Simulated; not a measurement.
Input:

Input:
```yaml
crystal:
  lattice:
    - [2.8159615664, 0.0, 0.0]
    - [-1.4079807832, 2.4386942526, 0.0]
    - [0.0, 0.0, 9.2291858617]
  atoms:
    - { symbol: Li, position: [0.3333333333, 0.6666666667, 0.2699784171] }
    - { symbol: Li, position: [0.6666666667, 0.3333333333, 0.7699784172] }
    - { symbol: Si, position: [0.0, 0.0, 0.0145458195] }
    - { symbol: Si, position: [0.0, 0.0, 0.5145458195] }
    - { symbol: N, position: [0.3333333333, 0.6666666667, 0.6062857633] }
    - { symbol: N, position: [0.6666666667, 0.3333333333, 0.1062857633] }
kpoints:
  mp_grid: { grid: [11, 11, 3] }
hamiltonian:
  xc: pbesol
  pseudopotentials: { paw: { folder: ./paw }, kind: paw }
scf:
  occupations: { method: fixed }
dielectric: { raman: true }
```

Output (shortened):

```
Pseudopotential: Li, paw, valence charge 3
Pseudopotential: Si, paw, valence charge 4
Pseudopotential: N, paw, valence charge 5
Functional definition: PBEsol
Crystal: 6 atoms, lattice volume = 63.379 Å³
Basis set: ecut = 420 eV, 1243 PW (Γ), exchange–correlation on 40×40×128 points (8 copies of the dense FFT grid, shifted against one another)
Bands: 18, of which v1, the nominal top of the filled ones, is band 12 counted from 1 (11 counted from 0)
Symmetry: 12 space group operations
k-points: 102 of 363 (irreducible under 2 space group operations, time reversal used)
SCF iter   1: F=—  HF=-2411.479339 eV  |F-HF|=—  |Δ(HF+E_count)|=         —  Δρ=7.07e-2  dr2=4.07e0  ethr=3.10e-3  ⟨swp⟩=4.4  Hψ=8752  notcnv=0  defer=401
preconditioner: auto → none
SCF iter   2: F=—  HF=-2410.432064 eV  |F-HF|=—  |Δ(HF+E_count)|=    1.05e0  Δρ=3.89e-2  dr2=9.13e-1  ethr=3.10e-3  ⟨swp⟩=3.0  Hψ=4259  notcnv=0  defer=403
SCF iter   3: F=—  HF=-2410.249571 eV  |F-HF|=—  |Δ(HF+E_count)|=   1.82e-1  Δρ=1.63e-2  dr2=1.41e-1  ethr=3.10e-3  ⟨swp⟩=2.4  Hψ=2978  notcnv=0  defer=406
SCF iter   4: F=—  HF=-2410.232483 eV  |F-HF|=—  |Δ(HF+E_count)|=   1.71e-2  Δρ=6.53e-3  dr2=1.77e-2  ethr=5.87e-4  ⟨swp⟩=2.7  Hψ=3263  notcnv=0  defer=408
SCF iter   5: F=—  HF=-2410.231498 eV  |F-HF|=—  |Δ(HF+E_count)|=   9.85e-4  Δρ=1.62e-3  dr2=9.40e-4  ethr=7.39e-5  ⟨swp⟩=2.9  Hψ=2641  notcnv=0  defer=408
SCF iter   6: F=—  HF=-2410.231659 eV  |F-HF|=—  |Δ(HF+E_count)|=   1.61e-4  Δρ=1.90e-4  dr2=1.42e-5  ethr=3.92e-6  ⟨swp⟩=2.8  Hψ=2742  notcnv=0  defer=408
SCF iter   7: F=—  HF=-2410.231667 eV  |F-HF|=—  |Δ(HF+E_count)|=   8.50e-6  Δρ=1.78e-5  dr2=2.83e-7  ethr=5.90e-8  ⟨swp⟩=2.4  Hψ=2715  notcnv=0  defer=252
SCF iter   8: F=—  HF=-2410.231668 eV  |F-HF|=—  |Δ(HF+E_count)|=   1.02e-6  Δρ=3.31e-6  dr2=4.34e-9  ethr=1.18e-9  ⟨swp⟩=2.9  Hψ=2766  notcnv=0  defer=189
SCF iter   9: F=-2410.231668 eV  HF=-2410.231668 eV  |F-HF|=6.37e-12  |Δ(HF+E_count)|=  9.83e-10  Δρ=2.86e-7  dr2=2.42e-11  ethr=1.00e-12  ⟨swp⟩=8.7  Hψ=10520  notcnv=0
SCF 1 converged in 9 iterations: F = -2410.231668 eV  dr2 = 2.42e-11
NSCF: frozen V_eff on 7 k-points
DFPT response loops at Γ: preconditioner auto → Resta (q_TF=auto, 2.321 Å⁻¹)  ε∞=6.6 (no band partly filled) …
── the response to a field inside a basis, on 18×18×6 k-points: an SCF that follows is theirs, and a resumed run solves both again ──
Crystal: 6 atoms, lattice volume = 63.379 Å³
Bands: 13, of which v1, the nominal top of the filled ones, is band 12 counted from 1 (11 counted from 0)
k-points: 270
SCF iter   1: F=—  HF=-2410.229029 eV  |F-HF|=—  |Δ(HF+E_count)|=         —  Δρ=1.28e-4  dr2=2.65e-6  ethr=1.00e-1
preconditioner: auto → none
SCF iter   2: F=—  HF=-2410.229030 eV  |F-HF|=—  |Δ(HF+E_count)|=   6.80e-7  Δρ=6.32e-5  dr2=5.25e-7  ethr=1.10e-8
SCF iter   3: F=—  HF=-2410.229030 eV  |F-HF|=—  |Δ(HF+E_count)|=   3.97e-7  Δρ=2.71e-5  dr2=5.11e-7  ethr=2.19e-9
SCF iter   4: F=—  HF=-2410.229030 eV  |F-HF|=—  |Δ(HF+E_count)|=   1.00e-7  Δρ=3.60e-6  dr2=2.73e-9  ethr=2.13e-9
SCF iter   5: F=—  HF=-2410.229030 eV  |F-HF|=—  |Δ(HF+E_count)|=   1.30e-9  Δρ=1.26e-6  dr2=2.97e-10  ethr=1.14e-11
SCF iter   6: F=-2410.229030 eV  HF=-2410.229030 eV  |F-HF|=6.37e-12  |Δ(HF+E_count)|=  2.19e-10  Δρ=1.97e-7  dr2=7.68e-12  ethr=1.24e-12
SCF 1 converged in 6 iterations: F = -2410.229030 eV  dr2 = 7.68e-12
DFPT response loops at Γ: preconditioner auto → Resta (q_TF=auto, 2.321 Å⁻¹)  ε∞=7.1 (no band partly filled) …
DFPT response loops at Γ: mixed as the last ones told, above
SCF converged after 9 iterations
Free energy (F): -2410.231668 eV
Harris-Foulkes:  -2410.231668 eV  (|F-HF|=6.37e-12)
Internal energy: -2410.231668 eV  (E = F + TS)
E sigma→0 (E₀):  -2410.231668 eV
Fermi energy:    7.679418 eV
--- Per-component energies (eV) ---
  E_band       = -137.719682
  E_kinetic    = 382.255690
  E_local      = -779.933340  (includes V_loc(G=0)·N_el)
  E_nonlocal   = 75.170353
  E_hartree    = 267.930124
  E_xc         = -251.533245
  E_vxc        = -274.175588  (∫ρ·V_xc dr)
  E_paw        = -1287.198013  (= ΣΔE_a)
  E_vpaw       = -76.899364  (= ΣTr[D̂ρ^β])
  E_aug_tail   = 0.002263  (compensation charges beyond the density's cutoff)
  E_ewald      = -817.044821
  E_core_change = 0.119319  (= ΣΔE_core)
  E_smearing   =  0.000000  (= −TS)
  E_closure    =  0.000000  (closes the sum)
  Σ components = -2410.231668   (vs F -2410.231668, Δ=0.00e0)
  [band-id]    e_kinetic+e_local+e_nonlocal+2·e_hartree+e_vxc+e_vpaw+e_augmentation_tail = -137.719736   (vs E_band -137.719682, Δ=-5.41e-5)
--- Band table (eV; the first three rows and the last of 102) ---
  k-point 0: bands = ["-37.1589", "-37.1588", "-10.6915", "-10.6769", "-0.6561", "-0.0401", "4.4628", "5.1579", "5.1579", "5.1631", "5.1631", "6.3813", "11.4851", "12.6198", "14.5464", "15.3307", "16.2650", "16.2650"]
  k-point 1: bands = ["-37.1589", "-37.1588", "-10.6878", "-10.6806", "-0.5239", "-0.2200", "4.9040", "5.1592", "5.1592", "5.1618", "5.1618", "5.8413", "11.9025", "12.4482", "14.6990", "15.0977", "16.2826", "16.2826"]
  k-point 2: bands = ["-37.1562", "-37.1560", "-10.5478", "-10.5328", "-0.5091", "0.1152", "4.1782", "4.3894", "4.8557", "4.9963", "5.0058", "6.5670", "11.7668", "13.1292", "14.8163", "15.0304", "15.5423", "15.7702"]
  k-point 101: bands = ["-37.1271", "-37.1271", "-8.4171", "-8.4103", "-0.7392", "-0.7155", "1.9928", "2.0766", "2.4280", "2.6184", "6.5439", "6.9826", "10.6039", "10.7358", "12.4383", "12.7395", "14.3292", "14.5854"]
--- Dielectric response (ions clamped): 3 representative field directions + reference, inside a basis on a mesh of 1944 k-points (Σ response iterations 21) ---
  ε∞ (high-frequency dielectric tensor):
       11.489176     0.000000     0.000000
        0.000000    11.489176     0.000000
        0.000000     0.000000     6.348995
  Born effective charges Z* (e; rows j = field, columns β = displacement):
    site 0:
         0.87510    0.00000    0.00000
         0.00000    0.87510    0.00000
         0.00000    0.00000    1.55577
    site 1:
         0.87510    0.00000    0.00000
         0.00000    0.87510    0.00000
         0.00000    0.00000    1.55577
    site 2:
         2.41945    0.00000    0.00000
         0.00000    2.41945    0.00000
         0.00000    0.00000    0.75758
    site 3:
         2.41945    0.00000    0.00000
         0.00000    2.41945    0.00000
         0.00000    0.00000    0.75758
    site 4:
        -3.29455    0.00000    0.00000
         0.00000   -3.29455    0.00000
         0.00000    0.00000   -2.31335
    site 5:
        -3.29455    0.00000    0.00000
         0.00000   -3.29455    0.00000
         0.00000    0.00000   -2.31335
  Z* charge neutrality: 5.019e-3 e pre-enforcement
  solved inside a basis spanned on kpoints, on 18×18×6 k-points transformed towards the longest dipole …
  Raman tensors (in the event stream and the table raman_tensors.tsv) …
```

Cost: around 26 core-minutes (rough) on shared cores.

Space group P6_3mc. The start of the workflow was typed in or built on a structure type; neither database checked (COD, Materials Project) lists it. Whether it is the stable phase at ambient conditions was not checked. The cell was relaxed with PBEsol under the symmetry of its start; whether a distortion lowers the energy is not shown.

Potentials: the earlier of the program's two PAW sets. The files were generated under PBE; for other functionals the program regenerates the frozen cores, and for LDA and PBEsol the local potential too.

The program is a plane-wave DFT code.
